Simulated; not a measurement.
Input:

Input:
```yaml
crystal:
  lattice:
    - [6.121090111, 0.0, 0.0]
    - [0.0, 6.121090111, 0.0]
    - [0.0, 0.0, 6.121090111]
  atoms:
    - { symbol: N, position: [0.0518737411, 0.0518737411, 0.0518737411] }
    - { symbol: N, position: [0.4481262589, 0.9481262589, 0.5518737411] }
    - { symbol: N, position: [0.5518737411, 0.4481262589, 0.9481262589] }
    - { symbol: N, position: [0.9481262589, 0.5518737411, 0.4481262589] }
    - { symbol: N, position: [0.9481262589, 0.9481262589, 0.9481262589] }
    - { symbol: N, position: [0.5518737411, 0.0518737411, 0.4481262589] }
    - { symbol: N, position: [0.4481262589, 0.5518737411, 0.0518737411] }
    - { symbol: N, position: [0.0518737411, 0.4481262589, 0.5518737411] }
kpoints:
  mp_grid: { grid: [5, 5, 5] }
basis: { xc_grid: 2 }
hamiltonian:
  xc: pbesol
  pseudopotentials: { paw: { folder: ./paw }, kind: paw }
scf:
  occupations: { method: gaussian, width: 0.01 }
relax:
  f_tol: 0.01
  max_steps: 60
  cell: { stress_tol: 0.008 }
output: { eigenvalues: true }
```

Output (shortened):

```
Pseudopotential: N, paw, valence charge 5
Functional definition: PBEsol
Crystal: 8 atoms, lattice volume = 229.343 Å³
Basis set: ecut = 420 eV, 4457 PW (Γ), exchange–correlation on 90×90×90 points (8 copies of the dense FFT grid, shifted against one another)
Bands: 28, of which v1, the nominal top of the filled ones, is band 20 counted from 1 (19 counted from 0)
Symmetry: 24 space group operations
Space group: Pa-3 (ITA 205), of the structure as read, at distance tolerance 6.1e-5 Å
k-points: 11 of 125
SCF 1 converged in 8 iterations: F = -3027.890088 eV  dr2 = 2.51e-9
relax step   1: F+E_penalty+E_count = -3027.89008818 eV  Δ(F+E_penalty+E_count) = +0.000e0 eV  max|allowed force component| = 3.022e-2 eV/Å  Δτ_max = 0.0000 Å  P = -0.037 GPa  Ω = 229.343 Å³  (8 SCF iters, dr2 threshold 1.00e-7 eV, accepted)
Crystal: 8 atoms, lattice volume = 229.771 Å³
SCF 2 converged in 3 iterations: F = -3027.889700 eV  dr2 = 5.56e-8
relax step   2: F+E_penalty+E_count = -3027.88969977 eV  Δ(F+E_penalty+E_count) = +3.884e-4 eV  max|allowed force component| = 3.122e-3 eV/Å  Δτ_max = 0.0005 Å  P = +0.017 GPa  Ω = 229.771 Å³  energy of the carried Pulay correction = -4.627e-4 eV  (3 SCF …
Crystal: 8 atoms, lattice volume = 230.251 Å³
SCF 3 converged in 5 iterations: F = -3027.889205 eV  dr2 = 1.89e-10
relax step   3: F+E_penalty+E_count = -3027.88920536 eV  Δ(F+E_penalty+E_count) = +4.944e-4 eV  max|allowed force component| = 6.294e-3 eV/Å  Δτ_max = 0.0004 Å  P = +0.017 GPa  Ω = 230.251 Å³  energy of the carried Pulay correction = -9.824e-4 eV  (5 SCF …
Crystal: 8 atoms, lattice volume = 230.671 Å³
Basis set: ecut = 420 eV, 4553 PW (Γ), exchange–correlation on 90×90×90 points (8 copies of the dense FFT grid, shifted against one another)
SCF 4 converged in 5 iterations: F = -3027.888764 eV  dr2 = 1.97e-10
relax step   4: F+E_penalty+E_count = -3027.88876364 eV  Δ(F+E_penalty+E_count) = +4.417e-4 eV  max|allowed force component| = 1.815e-4 eV/Å  Δτ_max = 0.0003 Å  P = +0.001 GPa  Ω = 230.671 Å³  energy of the carried Pulay correction = -1.436e-3 eV  (5 SCF …
Crystal: 8 atoms, lattice volume = 230.671 Å³
SCF 5 converged in 5 iterations: F = -3027.890287 eV  dr2 = 1.73e-12
relax step   5: F+E_penalty+E_count = -3027.89028679 eV  Δ(F+E_penalty+E_count) = -1.523e-3 eV  max|allowed force component| = 1.685e-5 eV/Å  Δτ_max = 0.0000 Å  P = +0.013 GPa  Ω = 230.671 Å³  stress off target by 1.29e-2 GPa  SCF on the basis re-selected at …
Crystal: 8 atoms, lattice volume = 231.815 Å³
SCF 6 converged in 6 iterations: F = -3027.889106 eV  dr2 = 1.09e-11
relax step   6: F+E_penalty+E_count = -3027.88910557 eV  Δ(F+E_penalty+E_count) = +1.181e-3 eV  max|allowed force component| = 8.045e-4 eV/Å  Δτ_max = 0.0009 Å  P = +0.004 GPa  Ω = 231.815 Å³  energy of the carried Pulay correction = -1.247e-3 eV  (6 SCF …
Crystal: 8 atoms, lattice volume = 232.670 Å³
SCF 7 converged in 7 iterations: F = -3027.888168 eV  dr2 = 1.58e-13
relax step   7: F+E_penalty+E_count = -3027.88816756 eV  Δ(F+E_penalty+E_count) = +9.380e-4 eV  max|allowed force component| = 2.041e-4 eV/Å  Δτ_max = 0.0007 Å  P = +0.000 GPa  Ω = 232.670 Å³  energy of the carried Pulay correction = -2.199e-3 eV  (7 SCF iters, accepted)
Crystal: 8 atoms, lattice volume = 232.670 Å³
SCF 8 converged in 5 iterations: F = -3027.890211 eV  dr2 = 1.10e-12
relax step   8: F+E_penalty+E_count = -3027.89021100 eV  Δ(F+E_penalty+E_count) = -2.043e-3 eV  max|allowed force component| = 3.979e-4 eV/Å  Δτ_max = 0.0000 Å  P = +0.009 GPa  Ω = 232.670 Å³  stress off target by 8.61e-3 GPa  SCF on the basis re-selected at …
Crystal: 8 atoms, lattice volume = 233.875 Å³
SCF 9 converged in 6 iterations: F = -3027.888928 eV  dr2 = 1.13e-11
relax step   9: F+E_penalty+E_count = -3027.88892757 eV  Δ(F+E_penalty+E_count) = +1.283e-3 eV  max|allowed force component| = 6.110e-4 eV/Å  Δτ_max = 0.0009 Å  P = +0.004 GPa  Ω = 233.875 Å³  energy of the carried Pulay correction = -1.324e-3 eV  (6 SCF …
Crystal: 8 atoms, lattice volume = 234.587 Å³
Basis set: ecut = 420 eV, 4625 PW (Γ), exchange–correlation on 90×90×90 points (8 copies of the dense FFT grid, shifted against one another)
SCF 10 converged in 7 iterations: F = -3027.888126 eV  dr2 = 2.96e-13
relax step  10: F+E_penalty+E_count = -3027.88812635 eV  Δ(F+E_penalty+E_count) = +8.012e-4 eV  max|allowed force component| = 2.420e-4 eV/Å  Δτ_max = 0.0006 Å  P = +0.000 GPa  Ω = 234.587 Å³  energy of the carried Pulay correction = -2.132e-3 eV  (7 SCF iters, accepted)
Crystal: 8 atoms, lattice volume = 234.587 Å³
SCF 11 converged in 5 iterations: F = -3027.890438 eV  dr2 = 1.01e-12
relax step  11: F+E_penalty+E_count = -3027.89043818 eV  Δ(F+E_penalty+E_count) = -2.312e-3 eV  max|allowed force component| = 4.472e-4 eV/Å  Δτ_max = 0.0000 Å  P = +0.004 GPa  Ω = 234.587 Å³  stress off target by 3.88e-3 GPa  SCF on the basis re-selected at …
SCF converged after 5 iterations
Stability not checked: this state was not tested for a lower state beside it, because too few of the mixer's solves of this state at the end of the SCF gave a …
Free energy (F): -3027.890438 eV
Harris-Foulkes:  -3027.890438 eV  (|F-HF|=0.00e0)
Internal energy: -3027.890438 eV  (E = F + TS)
E sigma→0 (E₀):  -3027.890438 eV
Fermi energy:    -2.849126 eV
--- Per-component energies (eV) ---
  E_band       = -463.930639
  E_kinetic    = 980.347725
  E_local      = -3190.971626  (includes V_loc(G=0)·N_el)
  E_nonlocal   = 299.808800
  E_hartree    = 1088.575152
  E_xc         = -446.332048
  E_vxc        = -565.297238  (∫ρ·V_xc dr)
  E_paw        = -987.184841  (= ΣΔE_a)
  E_vpaw       = -164.975112  (= ΣTr[D̂ρ^β])
  E_aug_tail   = 0.006490  (compensation charges beyond the density's cutoff)
  E_ewald      = -772.364881
  E_core_change = 0.224791  (= ΣΔE_core)
  E_smearing   =  0.000000  (= −TS)
  E_closure    = 0.000000  (closes the sum)
  Σ components = -3027.890438   (vs F -3027.890438, Δ=0.00e0)
--- Forces (eV/Å), atoms counted from 1 ---
  atom   1  N      0.00044721     0.00044721     0.00044721
  atom   2  N     -0.00044721    -0.00044721     0.00044721
  atom   3  N      0.00044721    -0.00044721    -0.00044721
  atom   4  N     -0.00044721     0.00044721    -0.00044721
  atom   5  N     -0.00044721    -0.00044721    -0.00044721
  atom   6  N      0.00044721     0.00044721    -0.00044721
  atom   7  N     -0.00044721     0.00044721     0.00044721
  atom   8  N      0.00044721    -0.00044721     0.00044721
  max |Σ_I F_I| component: 3.25e-19 eV/Å
--- Stress (GPa, compression-positive) ---
        0.003879       0.000000       0.000000
        0.000000       0.003879       0.000000
        0.000000       0.000000       0.003879
  P = ⅓ Tr σ = 0.0039 GPa (0.039 kbar)
--- Band table (eV; the first three rows and the last of 11) ---
  k-point 0: bands = ["-24.7355", "-24.7160", "-24.7160", "-24.7160", "-10.0288", "-10.0288", "-10.0288", "-9.9617", "-8.3065", "-8.3065", "-8.3065", "-8.2046", "-8.2046", "-8.1236", "-8.1236", "-8.1236", "-7.1976", "-6.7104", "-6.7104", "-6.7104", "1.0045", …
  k-point 1: bands = ["-24.7336", "-24.7178", "-24.7159", "-24.7159", "-10.0279", "-10.0277", "-10.0223", "-9.9680", "-8.3061", "-8.2991", "-8.2975", "-8.2166", "-8.1983", "-8.1520", "-8.1369", "-8.1326", "-7.1323", "-6.7445", "-6.7075", "-6.7074", "1.0475", …
  k-point 2: bands = ["-24.7287", "-24.7227", "-24.7159", "-24.7159", "-10.0264", "-10.0262", "-10.0054", "-9.9847", "-8.2992", "-8.2876", "-8.2773", "-8.2457", "-8.1860", "-8.1802", "-8.1685", "-8.1551", "-6.9878", "-6.8430", "-6.7029", "-6.7028", "1.1336", …
  k-point 10: bands = ["-24.7221", "-24.7203", "-24.7203", "-24.7203", "-10.0226", "-10.0226", "-10.0212", "-10.0161", "-8.3164", "-8.3007", "-8.3007", "-8.2987", "-8.1365", "-8.1365", "-8.1223", "-8.1223", "-6.8497", "-6.8088", "-6.8088", "-6.8067", …
--- Relaxed structure (8 steps of the walk, 8 accepted, 3 SCFs on fresh bases) ---
  F+E_penalty+E_count = -3027.89043818 eV   max|allowed force component| = 4.472e-4 eV/Å   (the final SCF, on the basis selected at the relaxed cell)
  cell:  # Å, volume = 234.5873 Å³
    - [6.1673914605547555, 0.0, 0.0]
    - [0.0, 6.1673914605547555, 0.0]
    - [0.0, 0.0, 6.1673914605547555]
  atoms:
    - { symbol: N, position: [0.05146788692483961, 0.05146788692483961, 0.05146788692483961] }
    - { symbol: N, position: [0.44853211307516044, 0.9485321130751603, 0.5514678869248395] }
    - { symbol: N, position: [0.5514678869248395, 0.44853211307516044, 0.9485321130751603] }
    - { symbol: N, position: [0.9485321130751603, 0.5514678869248395, 0.44853211307516044] }
    - { symbol: N, position: [0.9485321130751603, 0.9485321130751603, 0.9485321130751603] }
    - { symbol: N, position: [0.5514678869248395, 0.05146788692483961, 0.44853211307516044] }
    - { symbol: N, position: [0.44853211307516044, 0.5514678869248395, 0.05146788692483961] }
    - { symbol: N, position: [0.05146788692483961, 0.44853211307516044, 0.5514678869248395] }
```

Cost: very roughly 40 core-seconds on shared cores.

The cell was relaxed with PBEsol under the symmetry of its start. The substance is a gas or liquid at ambient conditions; this is its low-temperature solid. A crystal of weakly bound molecules computed without a dispersion correction: the cell and the soft elastic constants depend strongly on that.

Potentials: the earlier of the program's two PAW sets. The files were generated under PBE; for other functionals the program regenerates the frozen cores, and for LDA and PBEsol the local potential too.

The program is a plane-wave DFT code.
